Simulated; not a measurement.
AlCl$_{3}$ in space group C2/m (No. 12; Al on 4g, Cl on 4i, Cl on 8j), LDA in a plane-wave PAW code. The conduction-band minimum lies at L2, with 2 equivalent valleys. Second derivatives d²E/dk² of the lowest band at one valley (eV·Å²), along Cartesian directions:

```
direction  d²E/dk²
---------  -------
[100]        9.811
[010]        7.360
[001]        9.138
[110]        7.087
[101]        9.981
[011]        6.087
```

### Question
Find the principal effective masses, the density-of-states mass and the conductivity mass.

### Answer
Off-diagonal terms follow from H_xy = H[110] − (H_xx + H_yy)/2, and m*/mₑ = 7.620 eV·Å² over each eigenvalue: 0.66, 0.84, 1.3. One valley's DOS mass (m₁m₂m₃)^(1/3) = 0.91, conductivity mass 3/(Σ 1/mᵢ) = 0.87 mₑ.

### Question
What effective density of states Nc follows at 300 K for parabolic valleys?

### Answer
Nc = 2.509e19 × 2 × (0.91)^(3/2) ≈ 4.4e19 cm⁻³.

### Question
With the computed static dielectric constant 5.67 (mean of the diagonal), estimate a hydrogenic donor's binding energy and radius.

### Answer
E = 13.606 eV × 0.87/5.67² ≈ 370 meV; a = 0.529 Å × ε/m* ≈ 3.4 Å. Semilocal masses tend to be too small where the gap is.

The first step of the workflow began from a Materials Project structure, measured or hypothetical; the Crystallography Open Database files this formula in space group No. 12, but the cells were not matched. Its standing as an ambient phase is unchecked. The LDA relaxation kept the symmetry of its start; phonons on a q-mesh show no instability. A crystal of weakly bound layers computed without a dispersion correction: the cell and the soft elastic constants depend strongly on that.

Potentials: the earlier of the program's two PAW sets. The files were generated under PBE; for other functionals the program regenerates the frozen cores, and for LDA and PBEsol the local potential too.
